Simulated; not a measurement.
A starting guess for In:

```
CELL_PARAMETERS angstrom
      2.48684    -4.21472     0.00000
      2.48684     4.21472     0.00000
      0.00000     0.00000     4.98029
ATOMIC_POSITIONS crystal
  In 0.84750 0.15250 0.92150
  In 0.34750 0.65250 0.57850
  In 0.15250 0.84750 0.07850
  In 0.65250 0.34750 0.42150
```

Problem. What pressure and largest force component does r²SCAN (plane waves, PAW) find here?

Solution. 5.3 GPa and 0.52 eV/Å.

Problem. Cell and atoms are relaxed under the start's symmetry. What changes?

Solution. The volume grows by 10.9 % and the energy changes by -51 meV/atom; space group Cmce. Structure at the end of this first relaxation, on a coarse k-mesh:
```
CELL_PARAMETERS angstrom
      2.60082    -4.35968     0.00000
      2.60082     4.35968     0.00000
      0.00000     0.00000     5.10416
ATOMIC_POSITIONS crystal
  In 0.84382 0.15618 0.91447
  In 0.34382 0.65618 0.58553
  In 0.15618 0.84382 0.08553
  In 0.65618 0.34382 0.41447
```

The start of the workflow was typed in or built on a structure type; neither database checked (COD, Materials Project) lists it. It is not the phase usual at ambient conditions (space group No. 139). The r²SCAN relaxation kept the symmetry of its start; whether a distortion lowers the energy is not shown.

Potentials: the earlier of the program's two PAW sets. The files were generated under PBE; for other functionals the program regenerates the frozen cores, and for LDA and PBEsol the local potential too.
